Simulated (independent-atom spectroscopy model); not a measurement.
## Angle-resolved photoemission from 8.1 nm Ag on GaAs

Model calculation of the angle-resolved photoelectron peak ratio of a uniform film on a substrate, with effective attenuation lengths from TPP-2M inelastic mean free paths (nominal band gaps) corrected for elastic scattering by the single-scattering albedo, Dirac-Hartree-Slater cross sections, magic-angle geometry in the dipole approximation. Angles are from the surface normal. Film Ag (10.2 g/cm³) on GaAs (5.32 g/cm³), photon energy 9251.7 eV, peaks Ag 2p3/2 (film) and As 2s (substrate).

Attenuation lengths: 5.43 nm for the film peak in the film, 6.92 nm for the substrate peak in the film and 11.0 nm in the substrate.

The ratio is R = R∞·[1 − exp(−d/(L_f cos θ))]/exp(−d/(L_s cos θ)), with L_f and L_s the first two lengths and R∞ = 4.422 the ratio of the bulk signals, which holds the third.

```csv
emission angle (°),film/substrate ratio
0,11.1
10,11.3
20,12.2
30,14.0
40,17.5
45,20.4
50,24.7
55,31.5
```
